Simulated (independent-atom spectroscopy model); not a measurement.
Yb₃S₄: neutron scattering length density

Material: Yb₃S₄, density 6.424 g/cm³ (from a DFT-relaxed cell). Computed from tabulated neutron scattering lengths and cross sections; absorption goes as the wavelength, and magnetic scattering is left out.

Input settings:

```yaml
task: "neutron"
elements: ["Yb", "S"]
counts: [3, 4]
density: 6.424   # g/cm^3
wavelength: 4.0   # A
hydrogen: "none present"
```

Wavelength 4 Å.

```
Scattering length density                                : 2.91 × 10⁻⁶ Å⁻²
Critical q                                               : 0.0121 Å⁻¹
Absorption coefficient                                   : 1.42 cm⁻¹
Incoherent coefficient                                   : 0.0719 cm⁻¹
N × coherent cross section (no crystal structure)        : 0.372 cm⁻¹
1/e length, absorption and incoherent                    : 6.72 mm
X-ray scattering length density at Cu Kα (rₑNΣf₁, Henke) : 42.7 × 10⁻⁶ Å⁻²
```
